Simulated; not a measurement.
Computed with DFT PBE, scalar-relativistic, plane waves, PAW. Settings: cutoff 420 eV, Γ-centred meshes spaced at most about 0.3 Å⁻¹, and about 0.25 Å⁻¹ or finer for metals (2π included), Gaussian smearing. No spin polarisation.

These are static total energies at zero pressure.

Two forms of CsAgAs were relaxed alike.

A.

```cif
data_structure
_symmetry_space_group_name_H-M 'P-6m2'
_symmetry_Int_Tables_number 187
_cell_length_a 4.4525
_cell_length_b 4.4525
_cell_length_c 5.8939
_cell_angle_alpha 90.000
_cell_angle_beta 90.000
_cell_angle_gamma 120.000
_cell_volume 101.19
loop_
_atom_site_label
_atom_site_type_symbol
_atom_site_symmetry_multiplicity
_atom_site_Wyckoff_symbol
_atom_site_fract_x
_atom_site_fract_y
_atom_site_fract_z
_atom_site_occupancy
Cs1 Cs 1 f 0.66667 0.33333 0.50000 1
Ag1 Ag 1 a 0.00000 0.00000 0.00000 1
As1 As 1 c 0.33333 0.66667 0.00000 1
```

B.

```cif
data_structure
_symmetry_space_group_name_H-M 'P6_3/mmc'
_symmetry_Int_Tables_number 194
_cell_length_a 4.4593
_cell_length_b 4.4593
_cell_length_c 11.7312
_cell_angle_alpha 90.000
_cell_angle_beta 90.000
_cell_angle_gamma 120.000
_cell_volume 202.02
loop_
_atom_site_label
_atom_site_type_symbol
_atom_site_symmetry_multiplicity
_atom_site_Wyckoff_symbol
_atom_site_fract_x
_atom_site_fract_y
_atom_site_fract_z
_atom_site_occupancy
Cs1 Cs 2 a 0.00000 0.00000 0.00000 1
Ag1 Ag 2 c 0.33333 0.66667 0.25000 1
As1 As 2 d 0.33333 0.66667 0.75000 1
```

**Question.** Which would you expect to be lower, and how large is the difference?

**Answer.** They are level within the accuracy (3 meV/atom apart, with B the lower in these runs). A has space group P-6m2 (No. 187), 33.7 Å³/atom and no gap on its mesh; B has space group P6_3/mmc (No. 194), 33.7 Å³/atom and no gap. In A, around Cs lie 6 As at 3.91 Å, 6 Ag at 3.91 Å and 6 Cs at 4.45 Å; around Ag lie 3 As at 2.57 Å and 6 Cs at 3.91 Å; As has 3 Ag at 2.57 Å and 6 Cs at 3.91 Å. In B, around Cs lie 6 As at 3.90 Å, 6 Ag at 3.90 Å and 6 Cs at 4.46 Å; around Ag lie 3 As at 2.57 Å and 6 Cs at 3.90 Å; As has 3 Ag at 2.57 Å and 6 Cs at 3.90 Å. Both come from invented guesses. Shaken at random and relaxed again, B came back.

For metals, differences of a few meV/atom aren't resolved. Cells without such a test can be saddle points.
